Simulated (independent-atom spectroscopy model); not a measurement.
Simulated for a thin foil from relativistic binary-encounter-Bethe cross sections with tabulated yields, Coster-Kronig feeding and branching; no absorption or detector response. Only a fixed set of main lines is modelled (Kα, Kβ; from Sc Lℓ, Lη, Lα, Lβ1-4,6,15, Lγ1-3; from Gd Mα and Mβ, which are rough), and Siegbahn partners within 80 eV are merged at their weighted mean. Lines under 0.5 % are left out. Conditions: 200 keV beam, spectrum up to 20 keV.

Question: Every element of the compound shows at least one peak. Which elements are present, and in what ratio?

```csv
energy (keV),relative intensity
0.525,58.7
1.645,100.0
1.699,29.6
6.960,2.5
7.893,55.1
8.139,0.62
8.905,4.5
9.023,0.59
9.023,23.6
9.163,5.8
9.346,9.6
10.516,4.3
10.866,2.6
```

In this model the signal per atom, relative to the largest, is 0.294 for the peak at 0.525, 1.00 for the peak at 1.645.

Answer: HfO₂. Assignments: 0.525 O Kα1,2, 1.645 Hf Mα1,2, 1.699 Hf Mβ, 6.960 Hf Lℓ, 7.893 Hf Lα1,2, 8.139 Hf Lη, 8.905 Hf Lβ4, 9.023 Hf Lβ6, 9.023 Hf Lβ1, 9.163 Hf Lβ3, 9.346 Hf Lβ2,15, 10.516 Hf Lγ1, 10.866 Hf Lγ2,3. Intensity over signal per atom gives O 58.7/0.294 ≈ 200, Hf 100.0/1.00 ≈ 100, in the ratio 2 : 1.
